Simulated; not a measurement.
BaFe₂P₂ in space group I4/mmm (No. 139; Ba on 2a, Fe on 4d, P on 4e), plane-wave PAW r²SCAN, all energies at zero smearing, with the estimated change up to a 700 eV cutoff added, with one set of potentials and settings (totals compare only within such a set). Cell of 5 atoms (1 Ba, 2 Fe, 2 P): -16458.231 eV.

```
element                             reference phase  E (eV/atom)
-------  ------------------------------------------  -----------
Ba                       Im-3m, 1 atoms in the cell   -5964.4614
Fe       Im-3m, 1 atoms in the cell, spin-polarised   -4485.8961
P                         Cmce, 4 atoms in the cell    -759.1646
```

Formation energy per atom, worked out: (-16458.231 − 1×(-5964.4614) − 2×(-4485.8961) − 2×(-759.1646))/5 = -0.730 eV/atom (-70 kJ per mol of atoms), at 0 K, without zero-point energy or fitted corrections.

The workflow started from a Materials Project entry (that database holds measured and hypothetical structures alike); the Crystallography Open Database files this formula in space group No. 139, but the cells were not matched. Its standing as an ambient phase is unchecked. The r²SCAN relaxation kept the symmetry of its start; its stability against distortions is not shown here. The run is not spin-polarised. The references are the lowest solids computed at this level, not always the standard phases. Scalar-relativistic: spin–orbit coupling is off unless named, which matters more the heavier the elements.

Potentials: the later of the program's two PAW sets.
